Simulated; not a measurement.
An input:

Input:
```yaml
crystal:
  lattice:
    - [4.2411813244, 0.0, 0.0]
    - [-2.1205906622, 3.672970769, 0.0]
    - [0.0, 0.0, 10.3680087233]
  atoms:
    - { symbol: Sn, position: [0.3335057288, 0.0, 0.3333333333] }
    - { symbol: Sn, position: [0.0, 0.3335057288, 0.6666666667] }
    - { symbol: Sn, position: [0.6664942712, 0.6664942712, 0.0] }
    - { symbol: Se, position: [0.3333323228, 0.0, 0.8333333333] }
    - { symbol: Se, position: [0.0, 0.3333323228, 0.1666666667] }
    - { symbol: Se, position: [0.6666676772, 0.6666676772, 0.5] }
kpoints:
  mp_grid: { grid: [11, 11, 4] }
  band_path:
    path:
      - [[0.0, 0.0, 0.0], [0.5, 0.0, 0.0], [0.3333333333, 0.3333333333, 0.0], [0.0, 0.0, 0.0], [0.0, 0.0, 0.5], [0.5, 0.0, 0.5], [0.3333333333, 0.3333333333, 0.5], [0.0, 0.0, 0.5]]  # Γ-M-K-Γ-A-L-H-A
      - [[0.5, 0.0, 0.5], [0.5, 0.0, 0.0]]  # L-M
      - [[0.3333333333, 0.3333333333, 0.5], [0.3333333333, 0.3333333333, 0.0]]  # H-K
    npoints: 12
hamiltonian:
  xc: r2scan
  dispersion: d4
  pseudopotentials: { paw: { folder: ./paw }, kind: paw }
scf:
  n_extra_bands: 12
  convergence: { dr2_threshold: 0.0000000001 }
  occupations: { method: gaussian, width: 0.05 }
checkpoint: { write: metal.run }
output:
  forces: true
  stress: true
  eigenvalues: true
  cutoff_correction: 700 eV
  dos:
    e_range: [-15.0, 12.0]
    de: 0.05
    nscf_kmesh: { grid: [17, 17, 6] }
    projected: { site_lists: { cell: [Se, Sn] } }
```

### Question
How many symmetry operations and irreducible k-points will the run report?

### Answer
6 operations, 58 of 484 k-points.

### Question
With a cutoff of 500 eV, how many plane waves at Γ?

### Answer
4087.

It took about 9 core-minutes (a rough figure) on shared server cores.

Space group Fm-3m (rock salt). The start of the workflow was typed in or built on a structure type; the Crystallography Open Database files this formula in space group No. 225, but the cells were not matched. It is not the phase usual at ambient conditions (space group No. 62). Symmetry was held in the r²SCAN+D4 relaxation; whether a distortion lowers the energy is not shown. Point labels and valley counts follow the cell and symmetry of the run, lower than the named group. Spin–orbit coupling is left out wherever it is not named.

Potentials: the earlier of the program's two PAW sets. The files were generated under PBE; for other functionals the program regenerates the frozen cores, and for LDA and PBEsol the local potential too.

The program is a plane-wave DFT code.
